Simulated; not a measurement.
Ni7Sn: course of a relaxation

Computed with DFT PBEsol, scalar-relativistic, plane waves, PAW. Settings: 420 eV cutoff, 6×6×6 k-mesh, Gaussian smearing of 0.10 eV, collinear spin.

What was changed: 7 of 8 Sn sites taken by Ni, cell and atoms relaxed.

Command:

```bash
dft run input.yaml --threads 1 --pin off --max-ram 2560MiB --backend cpu --events-out ev --progress --plain --runs-dir out
```

Input:

```yaml
crystal:
  lattice:
    - [5.1971294244, 0.0, 0.0]
    - [0.0, -5.1971294244, 0.0]
    - [0.0, 0.0, -5.1971294244]
  atoms:
    - { symbol: Sn, position: [0.0, 0.0, 0.0] }
    - { symbol: Ni, position: [0.5, 0.5, 0.0], spin: 0.92 }
    - { symbol: Ni, position: [0.5, 0.0, 0.5], spin: 0.92 }
    - { symbol: Ni, position: [0.0, 0.5, 0.5], spin: 0.92 }
    - { symbol: Ni, position: [0.25, 0.25, 0.25], spin: 0.92 }
    - { symbol: Ni, position: [0.75, 0.75, 0.25], spin: 0.92 }
    - { symbol: Ni, position: [0.75, 0.25, 0.75], spin: 0.92 }
    - { symbol: Ni, position: [0.25, 0.75, 0.75], spin: 0.92 }
basis:
  ecutwfc: 420
kpoints:
  mp_grid: { grid: [6, 6, 6] }
hamiltonian:
  xc: pbesol
scf:
  occupations: { method: gaussian, width: 0.1 }
output:
  forces: true
  stress: true
  eigenvalues: true
  populations: true
  write_density: true
  write_potential: true
  elf: true
  volumetric_format: npy
magnetization:
  spin_polarized: true
relax:
  adjacent_minimum: "off"
  f_tol: 0.015
  max_steps: 60
  cell: { stress_tol: 0.15 }
```

F is the free energy. Steps run on the plane waves of an earlier cell, but the last one, and at times one on the way, on a freshly chosen basis, so a repeated geometry can differ a little in energy.

Steps:

```csv
step,F − F(1) (eV),largest force component (eV/Å),V (Å³/atom),P (GPa)
1,0.0000,1.540,17.547,0.69
2,-0.8209,0.696,17.619,-1.93
3,-1.1571,0.197,16.771,1.96
4,-1.1993,0.076,17.005,0.49
5,-1.2066,0.003,17.096,-0.01
6,-1.2054,0.003,17.096,-0.02
```

Relaxed structure:

```yaml
crystal:
  lattice:
    - [5.15224, 0.00000, 0.00000]
    - [0.00000, -5.15224, 0.00000]
    - [0.00000, 0.00000, -5.15224]
  atoms:
    - { symbol: Sn, position: [0.00000, 0.00000, 0.00000] }
    - { symbol: Ni, position: [0.50000, 0.50000, 0.00000] }
    - { symbol: Ni, position: [0.50000, 0.00000, 0.50000] }
    - { symbol: Ni, position: [0.00000, 0.50000, 0.50000] }
    - { symbol: Ni, position: [0.28042, 0.28042, 0.28042] }
    - { symbol: Ni, position: [0.71958, 0.71958, 0.28042] }
    - { symbol: Ni, position: [0.71958, 0.28042, 0.71958] }
    - { symbol: Ni, position: [0.28042, 0.71958, 0.71958] }
```

The structure is cubic, space group P-43m (No. 215). The conventional cell has a = 5.152 Å, b = 5.152 Å, c = 5.152 Å, α = 90.00°, β = 90.00°, γ = 90.00°. Around Sn (site symmetry -43m) lie 4 Ni at 2.50 Å. Ni (site symmetry -42m) has 4 Ni at 2.16 Å as nearest neighbours. Around Ni (site symmetry 3m) lie 3 Ni at 2.16 Å.

The run converged. Time: 4.2 min on 1 thread of Intel(R) Xeon(R) 6975P-C (Granite Rapids) (shared host), peak memory 0.71 GiB.